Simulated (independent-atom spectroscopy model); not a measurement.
Angle-resolved photoemission from 7 nm ZnO on Si

Calculated: angle-resolved photoelectron peak ratio of a uniform film on a substrate, with effective attenuation lengths from TPP-2M inelastic mean free paths (nominal band gaps) corrected for elastic scattering by the single-scattering albedo, Dirac-Hartree-Slater cross sections, magic-angle geometry in the dipole approximation. Angles are from the surface normal. Film ZnO (5.19 g/cm³) on Si (2.33 g/cm³), photon energy 1486.7 eV, peaks Zn 2p3/2 (film) and Si 2s (substrate).

Attenuation lengths: 0.910 nm for the film peak in the film, 2.17 nm for the substrate peak in the film and 2.75 nm in the substrate.

The ratio is R = R∞·[1 − exp(−d/(L_f cos θ))]/exp(−d/(L_s cos θ)), with L_f and L_s the first two lengths and R∞ = 5.036 the ratio of the bulk signals, which holds the third.

| emission angle (°) | film/substrate ratio |
| --- | --- |
| 0 | 127 |
| 10 | 134 |
| 20 | 156 |
| 30 | 209 |
